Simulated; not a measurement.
CdH₂O₂ in space group P-3m1 (No. 164; Cd on 1a, H on 2d, O on 2d) under volume change, DFT-PBE with PAW potentials, shape and atoms relaxed at each volume.

```json
[
 {"V (Å³/atom)": "9.721", "E − E(relaxed) (meV/atom)": "9.8", "P (GPa)": "3.85", "gap on the k-mesh (eV)": "1.73"},
 {"V (Å³/atom)": "10.042", "E − E(relaxed) (meV/atom)": "3.9", "P (GPa)": "2.19", "gap on the k-mesh (eV)": "1.72"},
 {"V (Å³/atom)": "10.362", "E − E(relaxed) (meV/atom)": "(withheld)", "P (GPa)": "(withheld)", "gap on the k-mesh (eV)": "(withheld)"},
 {"V (Å³/atom)": "10.683", "E − E(relaxed) (meV/atom)": "0.0", "P (GPa)": "0.00", "gap on the k-mesh (eV)": "1.71"},
 {"V (Å³/atom)": "11.003", "E − E(relaxed) (meV/atom)": "0.7", "P (GPa)": "-0.63", "gap on the k-mesh (eV)": "1.71"},
 {"V (Å³/atom)": "11.324", "E − E(relaxed) (meV/atom)": "(withheld)", "P (GPa)": "(withheld)", "gap on the k-mesh (eV)": "(withheld)"},
 {"V (Å³/atom)": "11.644", "E − E(relaxed) (meV/atom)": "4.4", "P (GPa)": "-1.16", "gap on the k-mesh (eV)": "1.72"}
]
```

Problem. What belongs in the gaps?

Solution. 
- 11.324, E − E(relaxed) (meV/atom): 2.3
- 11.324, P (GPa): -0.98
- 11.324, gap on the k-mesh (eV): 1.72
- 10.362, E − E(relaxed) (meV/atom): 0.9
- 10.362, P (GPa): 0.93
- 10.362, gap on the k-mesh (eV): 1.71

Problem. What does a third-order Birch–Murnaghan fit give for V₀, B₀ and B′?

Solution. V₀ = 10.69 Å³/atom, B₀ = 24.3 GPa, B′ = 11.9.

The workflow started from a Materials Project entry (that database holds measured and hypothetical structures alike); the Crystallography Open Database copy checked does not list it. Its standing as an ambient phase is unchecked. Symmetry was held in the PBE relaxation; whether a distortion lowers the energy is not shown. A crystal of weakly bound layers computed without a dispersion correction: the cell and the soft elastic constants depend strongly on that. Scalar-relativistic: spin–orbit coupling is off unless named, which matters more the heavier the elements.

Potentials: the later of the program's two PAW sets.
